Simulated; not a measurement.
Task: Each is relaxed and computed with DFT-r²SCAN with PAW potentials. Which is the only metal?
A) SiO2, P4_2/nmc (Si on 2a, O on 4d)
B) YSi2Ru2, I4/mmm (Y on 2a, Si on 4e, Ru on 4d)
C) RuS2, Pa-3 (Ru on 4a, S on 8c)
D) Si3Ge, P-4m2 (Si on 2g, Si on 1a, Ge on 1c)

Result: B, YSi2Ru2, I4/mmm (Y on 2a, Si on 4e, Ru on 4d). YSi2Ru2: metal; SiO2: gap 5.94 eV (indirect); RuS2: gap 0.89 eV (indirect); Si3Ge: gap 0.56 eV (indirect). Constructed cells (a structure type filled with these elements, in neither database checked): SiO2, P4_2/nmc (Si on 2a, O on 4d). Typed or built starts, not in the databases checked: Si3Ge, P-4m2 (Si on 2g, Si on 1a, Ge on 1c). Not the usual ambient phase: SiO2, P4_2/nmc (Si on 2a, O on 4d). Standing as an ambient phase not checked: YSi2Ru2, I4/mmm (Y on 2a, Si on 4e, Ru on 4d). All cells were relaxed under the symmetry of their starts (and spin orders); stability against distortions was not tested throughout. Rows with no word on spin ran without spin polarisation. Spin–orbit coupling is left out wherever it is not named.

Potentials: the earlier of the program's two PAW sets. The files were generated under PBE; for other functionals the program regenerates the frozen cores, and for LDA and PBEsol the local potential too.
